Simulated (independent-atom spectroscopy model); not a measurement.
## X-ray reflectivity of InSb / Si

Simulated: specular X-ray reflectivity by Parratt recursion with Névot-Croce roughness and Henke factors; no beam divergence or background; θ is the grazing angle of incidence, not 2θ. Photon energy 17479.3 eV; layers from the top.

| layer | density (g/cm³) | thickness (nm) | roughness of its top (nm) |
| --- | --- | --- | --- |
| InSb | 5.44 | 2.11 | 0.18 |
| Si | 2.33 | substrate | 0.39 |

(θ (°), log₁₀ R): (0.100, -0.04), (0.150, -1.29), (0.200, -1.73), (0.250, -2.02), (0.300, -2.27), (0.350, -2.48), (0.400, -2.68), (0.450, -2.88), (0.500, -3.07), (0.550, -3.27), (0.600, -3.47), (0.650, -3.68), (0.700, -3.89), (0.750, -4.12), (0.800, -4.34), (0.850, -4.57), (0.900, -4.76), (0.950, -4.91), (1.000, -4.99), (1.050, -5.03), (1.100, -5.05), (1.150, -5.07), (1.200, -5.09), (1.250, -5.13), (1.300, -5.18), (1.350, -5.24), (1.400, -5.31), (1.450, -5.39), (1.500, -5.49), (1.550, -5.58), (1.600, -5.69), (1.650, -5.79), (1.700, -5.90), (1.750, -5.99), (1.800, -6.09), (1.850, -6.17), (1.900, -6.24), (1.950, -6.31), (2.000, -6.37), (2.050, -6.43)

The reflectivity stays below one half from 0.15° on. Away from its ends the grid shows no minima deeper than 0.02 in log₁₀ R, and log₁₀ R is -6.4 at 2.05°.
